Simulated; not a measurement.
Input and command of a plane-wave DFT calculation:

```yaml
crystal:
  lattice:
    - [0.0, -2.7541444434, -2.7541444434]
    - [-2.7541444434, 0.0, -2.7541444434]
    - [2.7541444434, 2.7541444434, -5.5082888868]
  atoms:
    - { symbol: Be, position: [0.25, 0.25, 0.25] }
    - { symbol: Be, position: [0.75, 0.75, 0.75] }
    - { symbol: Be, position: [0.625, 0.625, 0.125] }
    - { symbol: Be, position: [0.125, 0.125, 0.625] }
    - { symbol: Be, position: [0.875, 0.875, 0.375] }
    - { symbol: Be, position: [0.375, 0.375, 0.875] }
    - { symbol: Al, position: [1.0, 1.0, 0.0] }
    - { symbol: Al, position: [0.5, 0.5, 0.5] }
basis:
  ecutwfc: 420
kpoints:
  mp_grid: { grid: [8, 8, 8] }
hamiltonian:
  xc: pbe
scf:
  occupations: { method: gaussian, width: 0.1 }
output:
  forces: true
  stress: true
  eigenvalues: true
```

```bash
dft run input.yaml --threads 1 --pin off --max-ram 2560MiB --backend cpu --events-out ev --progress --plain --runs-dir out
```

Processor: Arm Neoverse V2, 1 thread, on a host shared with other jobs.

Q: How long does it run, and how much memory does it take?

A: About 5.2 s on 1 thread of Arm Neoverse V2, with other jobs on the host, peak memory 0.36 GiB. It solves 17 bands at 65 k points (the mesh reduced by the symmetry that the task leaves, which can be less than the crystal's) with about 1665 plane waves, in 6 SCF iterations.
